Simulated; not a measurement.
The cell below belongs to a search over invented structures; it isn't taken from experiment.

Input and command of a plane-wave DFT calculation:

```yaml
crystal:
  lattice:
    - [0.0, 2.92785135, 2.92785135]
    - [2.92785135, 0.0, 2.92785135]
    - [2.92785135, 2.92785135, 0.0]
  atoms:
    - { symbol: Mn, position: [0.0, 0.0, 0.0], spin: 4.0 }
    - { symbol: B, position: [0.25, 0.25, 0.25] }
    - { symbol: B, position: [0.125, 0.625, 0.625] }
    - { symbol: B, position: [0.625, 0.625, 0.625] }
    - { symbol: B, position: [0.625, 0.125, 0.625] }
    - { symbol: B, position: [0.625, 0.625, 0.125] }
basis:
  ecutwfc: 420
kpoints:
  mp_grid: { grid: [5, 5, 5] }
hamiltonian:
  xc: pbe
scf:
  occupations: { method: gaussian, width: 0.2 }
  lower_state_search: "off"
output:
  forces: true
  stress: true
  eigenvalues: true
  populations: true
magnetization:
  spin_polarized: true
relax:
  adjacent_minimum: "off"
  f_tol: 0.08
  max_steps: 16
  cell: { stress_tol: 0.8 }
```

```bash
dft run input.yaml --threads 1 --pin off --max-ram 2560MiB --backend cpu --events-out ev --progress --plain --runs-dir out
```

Processor: AMD EPYC (Zen 3), 1 thread, on a host shared with other jobs.

Question: Estimate time, memory and problem size.

Answer: About 63 s, peak memory 0.35 GiB. It solves 23 bands at 10 k points (after reduction by symmetry) with about 749 plane waves (on the last cell), in 64 SCF iterations over 6 ionic steps.
